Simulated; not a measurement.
Crystals of one structure type (rock salt), relaxed and computed with plane-wave PAW r²SCAN.

| crystal | a (Å) | ΔH_f (eV/atom) | B₀ by P(V) fit (GPa) | spin order, net moment (μB/atom) |
|---|---|---|---|---|
| AlPd | 5.089 | -0.38 | 118 | not spin-polarised |
| CoMo | 4.821 | 0.95 | 225 | ferromagnetic; net 0.17 |
| GePd | 5.166 | -0.06 | 120 | not spin-polarised |
| MoRu | 5.071 | 0.90 | 230 | not spin-polarised |
| MoPd | … | … | … | not spin-polarised |
| TeMo | 5.549 | 0.93 | 118 | not spin-polarised |
| MoW | 5.212 | 1.40 | 209 | not spin-polarised |

Task: What belongs in the gaps?

Result: 
- MoPd, a (Å): 5.182
- MoPd, ΔH_f (eV/atom): 1.17
- MoPd, B₀ by P(V) fit (GPa): 184

Spin orders computed, not proven ground states: CoMo, rock salt ferromagnetic. Constructed cells (a structure type filled with these elements, in neither database checked): GePd, rock salt. Typed or built starts, not in the databases checked: AlPd, rock salt; CoMo, rock salt; MoRu, rock salt; MoPd, rock salt; TeMo, rock salt; MoW, rock salt. Unstable at this level: AlPd, rock salt; GePd, rock salt; MoRu, rock salt; MoPd, rock salt; TeMo, rock salt; MoW, rock salt. All cells were relaxed under the symmetry of their starts (and spin orders); stability against distortions was not tested throughout. Rows with no word on spin ran without spin polarisation. Spin–orbit coupling is left out wherever it is not named.

Potentials: the later of the program's two PAW sets.

Formation energies count from the lowest solids of the elements computed at the same level, not from gases.
